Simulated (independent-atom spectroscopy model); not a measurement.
**X-ray reflectivity of Ag / MgO / MgF₂ / GaAs**

Calculated: specular X-ray reflectivity by Parratt recursion with Névot-Croce roughness and Henke factors; no beam divergence or background; θ is the grazing angle of incidence, not 2θ. Photon energy 10000 eV; layers from the top.

| layer | density (g/cm³) | thickness (nm) | roughness of its top (nm) |
| --- | --- | --- | --- |
| Ag | 10.28 | 13.9 | 0.35 |
| MgO | 3.44 | 14.1 | 0.83 |
| MgF₂ | 2.72 | 4.43 | 0.56 |
| GaAs | 5.32 | substrate | 0.65 |

(θ (°), log₁₀ R): (0.070, -0.01), (0.090, -0.01), (0.110, -0.02), (0.130, -0.02), (0.150, -0.03), (0.170, -0.03), (0.190, -0.04), (0.210, -0.04), (0.230, -0.05), (0.250, -0.06), (0.270, -0.07), (0.290, -0.09), (0.310, -0.13), (0.330, -0.16), (0.350, -0.23), (0.370, -0.39), (0.390, -0.72), (0.410, -1.22), (0.430, -1.50), (0.450, -1.61), (0.470, -1.54), (0.490, -1.34), (0.510, -1.25), (0.530, -1.33), (0.550, -1.57), (0.570, -1.95), (0.590, -2.29), (0.610, -2.36), (0.630, -2.41), (0.650, -2.47), (0.670, -2.34), (0.690, -2.16), (0.710, -2.08), (0.730, -2.12), (0.750, -2.27), (0.770, -2.46), (0.790, -2.63), (0.810, -2.78), (0.830, -2.98), (0.850, -3.16), (0.870, -3.09), (0.890, -2.89), (0.910, -2.78), (0.930, -2.79), (0.950, -2.86), (0.970, -2.93), (0.990, -2.95), (1.010, -2.99), (1.030, -3.13), (1.050, -3.39), (1.070, -3.65), (1.090, -3.57), (1.110, -3.39), (1.130, -3.33), (1.150, -3.39), (1.170, -3.47), (1.190, -3.48), (1.210, -3.41), (1.230, -3.39), (1.250, -3.48)

The reflectivity stays below one half from 0.37° on. Away from its ends the grid shows 5 minima deeper than 0.02 in log₁₀ R, and log₁₀ R is -3.5 at 1.25°.
